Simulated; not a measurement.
# Cu in TlNi₂S₂

Level of theory: DFT PBE+D3(BJ), scalar-relativistic, plane waves, PAW.

Settings: cutoff 420 eV, Γ-centred mesh 12×12×12 on the computed 5-atom cell, Gaussian smearing of 0.10 eV; no spin polarisation for the host; each changed cell takes a mesh and smearing chosen by its own gap and starts from the host's moments or customary ones, or runs without spin. Cells and atoms are relaxed to the nearest stationary point that keeps the symmetry of their start (forces under 0.02 to 0.04 eV/Å, stress under 0.1 to 0.2 GPa); energies are at zero smearing, without zero-point or thermal terms.

Relaxed host (gap on the mesh 0 eV):

```yaml
crystal:
  lattice:
    - [-1.87861, 1.87861, 6.25767]
    - [1.87861, -1.87861, 6.25767]
    - [1.87861, 1.87861, -6.25767]
  atoms:
    - { symbol: Tl, position: [0.00000, 0.00000, 0.00000] }
    - { symbol: Ni, position: [0.75000, 0.25000, 0.50000] }
    - { symbol: Ni, position: [0.25000, 0.75000, 0.50000] }
    - { symbol: S, position: [0.34664, 0.34664, 0.00000] }
    - { symbol: S, position: [0.65336, 0.65336, 0.00000] }
```

Cases: (1) 1 Cu in a 1×1×1 repeat of the cell, at (0.500 0.500 0.000) in fractions of that repeat, 1.92 Å from the nearest atom of the relaxed host.

Give the energy per Cu taken from Cu metal (negative: uptake is favourable), the mean voltage, the swelling and the final surroundings.

```csv
case,formula,energy per Cu (eV),mean voltage (V),ΔV (%),principal strains (%),nearest host atoms of the first Cu,gap (eV)
1,TlCuNi2S2,0.66,-0.66,+11.7,+9.0 +1.2 +1.2,2 (S) from 2.21 Å,0
```

Each ion keeps what symmetry its start has, so a lower place off a symmetric site can be missed, above all for H. A semilocal functional without a U can close the gap of a host with open d shells.

Voltages count 1 electron per Cu and hold for the ions inside the host, not for its break-up into other phases.

Relaxed structure of case 1:

```
CELL_PARAMETERS angstrom
-1.90155 1.90155 6.82179
1.90155 -1.90155 6.82179
1.90155 1.90155 -6.82179
ATOMIC_POSITIONS crystal
Tl 0.00000 0.00000 0.00000
Ni 0.75000 0.25000 0.50000
Ni 0.25000 0.75000 0.50000
S 0.33806 0.33806 0.00000
S 0.66194 0.66194 0.00000
Cu 0.50000 0.50000 0.00000
```

Spin-orbit coupling is left out. Spin polarisation was left out, and a magnetic state may lie lower. An atom lies near a switch of its D3 coefficient C6 between reference coordination numbers, so the dispersion energy changes steeply there and can make or shift the minimum.

Cost: 2 runs of about 3.5 core-minutes in all, on Arm Neoverse V2 (shared hosts).